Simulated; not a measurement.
TiPbO3:
```
TiPbO3
1.0
    3.86053     0.00000     0.00000
    0.00000     3.86053     0.00000
    0.00000     0.00000     4.25941
Ti Pb O
1 1 3
Direct
  0.50000   0.50000   0.46583
  0.00000   0.00000   0.00594
  0.50000   0.50000   0.87941
  0.50000   0.00000   0.37740
  0.00000   0.50000   0.37740
```

Relaxed with PBEsol. Special points in fractions of this cell's reciprocal vectors: Γ (0.000, 0.000, 0.000); X (0.000, 0.500, 0.000); M (0.500, 0.500, 0.000); Z (0.000, 0.000, 0.500); R (0.000, 0.500, 0.500); A (0.500, 0.500, 0.500).

Question: List the band energies nearest the valence-band maximum at these points for PBEsol with spin–orbit coupling in a plane-wave PAW code.

Answer: In eV from the valence-band maximum; about four levels below and three above (degenerate sets whole), none deeper than 8.9 eV; points with the same levels are listed once.

```csv
k,below,above
Γ,-1.52 -1.52 -1.46 -1.46,1.68 1.68 2.96 2.96
X,-2.00 -2.00 0.00 0.00,2.60 2.60 3.14 3.14
M,-1.95 -1.95 -0.62 -0.62,2.85 2.85 3.32 3.32
Z,-1.35 -1.35 -0.66 -0.66,1.67 1.67 2.36 2.36
R,-1.14 -1.14 -0.99 -0.99,2.90 2.90 3.51 3.51
A,-0.97 -0.97 -0.97 -0.97 -0.64 -0.64,3.07 3.07 3.28 3.28
```

Space group P4mm. The PBEsol relaxation kept the symmetry of its start. No spin polarisation was allowed.

Potentials: the later of the program's two PAW sets.
